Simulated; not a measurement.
Relaxed Na₂Se (anti-fluorite):

```
CELL_PARAMETERS angstrom
      0.00000     3.39131     3.39131
      3.39131     0.00000     3.39131
      3.39131     3.39131     0.00000
ATOMIC_POSITIONS crystal
  Na 0.25000 0.25000 0.25000
  Na 0.75000 0.75000 0.75000
  Se 0.00000 0.00000 0.00000
```

In this cell atom 2 (Na, nearest neighbour Se at 2.937 Å; its periodic images, 4.8 Å or more away, move with it) is moved by u·(1.000, 0.000, 0.000) + v·(0.000, 0.000, 1.000); the rest is frozen.

The numbers are results of r2SCAN (plane waves to 500 eV, PAW, scalar-relativistic), not measurements. k mesh 7×7×7 (Γ-centred), Fermi-Dirac smearing 0.05 eV. E stands for the smeared free energy. Na2Se was relaxed with its symmetry unable to fall. The zero of ΔE is the undisplaced structure. Axes are in Å.

```csv
ΔE (eV/cell),u = -0.440,u = -0.220,u = 0.000,u = 0.220,u = 0.440
v = -0.440,0.464,0.267,0.202,0.267,0.464
v = -0.220,0.267,[?],[?],[?],0.267
v = 0.000,0.202,[?],0.000,[?],0.202
v = 0.220,0.267,[?],[?],[?],0.267
v = 0.440,0.464,0.267,0.202,0.267,0.464
```

Problem. What belongs in the gaps?

Solution. 
- v = -0.220, u = -0.220: 0.104
- v = -0.220, u = 0.000: 0.050
- v = -0.220, u = 0.220: 0.104
- v = 0.000, u = -0.220: 0.050
- v = 0.000, u = 0.220: 0.050
- v = 0.220, u = -0.220: 0.104
- v = 0.220, u = 0.000: 0.050
- v = 0.220, u = 0.220: 0.104

(For displaced atoms, the force is minus the slope of the energy, and its curvature is a force constant, which sets phonon frequencies.)
